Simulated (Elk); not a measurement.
An Elk run on ThIn$_{3}$ with settings drawn from a wide range, so not all are converged; totals and levels move with the basis, and no second program has checked them. The calculation used Elk 11.2.3 with local patches, DFT, LDA (Perdew-Zunger), all-electron APW+lo, Dirac cores, scalar-relativistic bands with second-variational spin-orbit coupling. Elk's input is in atomic units.

Command: `OMP_NUM_THREADS=1 elk`

```
tasks
  0
  110
  115
  10

xctype
  2

rgkmax
  7

gmaxvr
  10

lmaxapw
  10

lmaxo
  6

lmaxi
  2

nrmtscf
  1.5

nempty
  8

epspot
  1e-06

epsengy
  1e-05

maxscl
  60

swidth
  0.0005

stype
  0

lradstp
  4

mixtype
  3

hmaxvr
  4

tforce
  .true.

spinorb
  .true.

sppath
  './'

avec
  9.31013336336 0.00000000000 0.00000000000
  0.00000000000 9.31013336336 0.00000000000
  0.00000000000 0.00000000000 9.31013336336

atoms
  2
  'Th.in'
  1
  0.000000000000 0.000000000000 0.000000000000   0.000 0.000 0.000
  'In.in'
  3
  0.000000000000 0.500000000000 0.500000000000   0.000 0.000 0.000
  0.500000000000 0.000000000000 0.500000000000   0.000 0.000 0.000
  0.500000000000 0.500000000000 0.000000000000   0.000 0.000 0.000

ngridk
  7 7 7

wplot
  120 100 1
  -0.55 0.3
```

Muffin-tin radii in the species files: Th 2.55, In 2.21 bohr.

The geometry is COD entry 1539567, unchecked; take it as a test cell. The listed cell was then made from it by scaling, straining or moving an atom.

Problem. What does the run give?

Solution. It refused before any iteration.
```
Error(init0): requested spin-polarised run with spin-unpolarised
 exchange-correlation functional
```

Time and hardware: the Elk run behind this (4 atoms in its input) lasted 0.03 s of wall time on one thread (processor not recorded).
